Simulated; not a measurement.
Pb$_{2}$TiO$_{4}$:
```xyz
7
Lattice="3.8274 0.0000 0.0000 0.0000 3.8274 0.0000 0.0000 0.0000 34.0000" Properties=species:S:1:pos:R:3 pbc="T T F"
Pb     1.9137     1.9137    15.0568
O      0.0000     0.0000    15.0393
Ti     0.0000     0.0000    17.0000
O      1.9137     0.0000    17.0000
O      0.0000     1.9137    17.0000
Pb     1.9137     1.9137    18.9432
O      0.0000     0.0000    18.9607
```
Free-standing layer in the xy plane with vacuum along z and no interaction between images.

Relaxed with r²SCAN+D4. Special points in fractions of this cell's reciprocal vectors: M (0.500, 0.500, 0.000); Γ (0.000, 0.000, 0.000); X (0.000, 0.500, 0.000).

Question: List the band energies nearest the valence-band maximum at these points for r²SCAN+D4 with spin–orbit coupling (plane waves, PAW).

Answer: In eV from the valence-band maximum; about four levels below and three above (degenerate sets whole), none deeper than 8.9 eV; points with the same levels are listed once.

```json
[
 {"k": "M", "below": "-1.17 -1.17 -1.08 -1.08", "above": "3.26 3.26 3.37 3.37"},
 {"k": "Γ", "below": "-1.43 -1.43 -0.40 -0.40", "above": "1.84 1.84 1.85 1.85"},
 {"k": "X", "below": "-0.14 -0.14 0.00 0.00", "above": "1.97 1.97 2.74 2.74"}
]
```

Space group P4/mmm (perovskite (001) sheet A2BX4). The layer was typed in or built on a layer type; whether it exists free-standing was not checked. Symmetry was held in the r²SCAN+D4 relaxation; its stability against distortions is not shown here. No spin polarisation was allowed.

Potentials: the later of the program's two PAW sets.
